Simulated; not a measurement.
Cells of Fe relaxed with PBEsol (plane waves to 420 eV, PAW, scalar-relativistic), each with a space-group label. One label is wrong.

**A**, labelled Im-3m (No. 229)
```yaml
crystal:
  lattice:
    - [-1.39350, 1.39350, 1.39350]
    - [1.39350, -1.39350, 1.39350]
    - [1.39350, 1.39350, -1.39350]
  atoms:
    - { symbol: Fe, position: [0.00000, 0.00000, 0.00000] }
```

**B**, labelled Fd-3m (No. 227)
```xyz
2
Lattice="0.0000 2.4024 2.4024 2.4024 0.0000 2.4024 2.4024 2.4024 0.0000" Properties=species:S:1:pos:R:3 pbc="T T T"
Fe     1.2012     1.2012     1.2012
Fe     0.0000     0.0000     0.0000
```

**C**, labelled I4/mmm (No. 139)
```yaml
crystal:
  lattice:
    - [2.41854, 0.00000, 0.00000]
    - [-1.20927, 2.09451, 0.00000]
    - [0.00000, 0.00000, 7.79021]
  atoms:
    - { symbol: Fe, position: [0.00000, 0.00000, 0.00000] }
    - { symbol: Fe, position: [0.00000, 0.00000, 0.50000] }
    - { symbol: Fe, position: [0.33333, 0.66667, 0.25000] }
    - { symbol: Fe, position: [0.66667, 0.33333, 0.75000] }
```

Question: Which label is wrong, and what should it be (tolerance 0.01 Å)?

Answer: C: its symmetry is P6₃/mmc (No. 194), hP4; a = b = 2.4185 Å, c = 7.7902 Å, α = β = 90.00°, γ = 120.00°.

Each run could gain symmetry but not lose that of its start, so entries can be saddle points. From databases, or of a type measured for this composition: Im-3m, cI2, bcc (W type), ferromagnetic; the others are generated cells (placed on structure types, drawn at random, substituted or restacked) that were not matched to a known phase here.

Spin states reached: A ferromagnetic, B non-magnetic, C weakly ferromagnetic; spin orders were not searched systematically.
